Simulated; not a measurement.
Here is the system:

Na$_{2}$O:
Space group Fm-3m (No. 225); a = b = c = 5.5226 Å, α = β = γ = 90.00°

| atom | site | symmetry | x | y | z |
|---|---|---|---|---|---|
| Na | 8c | -43m | 0.2500 | 0.2500 | 0.2500 |
| O | 4a | m-3m | 0.0000 | 0.0000 | 0.0000 |
(The calculation used a cell of 3 atoms; values per cell refer to that cell.)

This is the PBEsol-relaxed structure.

Problem. All from plane-wave PAW PBEsol, unless another level is named. Estimate the Young's modulus.

Solution. 78.7 GPa.

Problem. And the elastic constants (relaxed ions, GPa)?

Solution. C11 = 108, C12 = 18.7, C44 = 25.6.

Symmetry was held in the PBEsol relaxation; of distortions, only those at the zone centre were tested.

Potentials: the later of the program's two PAW sets.
